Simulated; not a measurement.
## Ca3SbAs: zone-centre modes

All numbers below come from DFT PBE, scalar-relativistic, plane waves, PAW. Settings: plane waves to 420 eV, k-mesh 6×6×6 (Γ-centred), Gaussian smearing 0.03 eV. No spin polarisation.

Zero of the scan (relaxed at this level; it needn't be the usual structure):

```yaml
crystal:
  lattice:
    - [5.48771, 0.00000, 0.00000]
    - [0.00000, 5.48771, 0.00000]
    - [0.00000, 0.00000, 5.48771]
  atoms:
    - { symbol: Ca, position: [0.00000, 0.50000, 0.50000] }
    - { symbol: Ca, position: [0.50000, 0.00000, 0.50000] }
    - { symbol: Ca, position: [0.50000, 0.50000, 0.00000] }
    - { symbol: Sb, position: [0.00000, 0.00000, 0.00000] }
    - { symbol: As, position: [0.50000, 0.50000, 0.50000] }
```

Harmonic modes by finite displacements of 0.02 Å, without the LO–TO term.

At this geometry, is the structure stable against these modes?

No: 3 modes are unstable, the strongest at 58i cm⁻¹.

List the wavenumbers in cm⁻¹.

58i, 58i, 58i, 0, 0, 0, 21, 21, 21, 96, 96, 96, 304, 304, 304.

Cost: 1 run of about 1.1 core-minutes, on Arm Neoverse V2 (shared hosts).